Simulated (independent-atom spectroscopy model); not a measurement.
Simulated ion backscattering from a thin film (Rutherford cross sections with L'Ecuyer screening, mean atomic weights, no energy loss or resonances); ideal resolution, and atoms about as light as the ion give no peak. Conditions: 2 MeV ⁴He ions, scattering angle 150°.

Problem. Which composition gives this spectrum?

```
energy (keV)  relative intensity
        1614                 6.0
        1875               100.0
```

In this model the signal per atom, relative to the largest, is 0.120 for the peak at 1614, 1.00 for the peak at 1875.

A. Th₂Ga
B. ThGa
C. Th₃Ga₂
D. ThGa₃

Solution. A. Assignments: 1614 Ga, 1875 Th. Intensity over signal per atom gives Ga 6.0/0.120 ≈ 50, Th 100.0/1.00 ≈ 100, in the ratio 1 : 2.
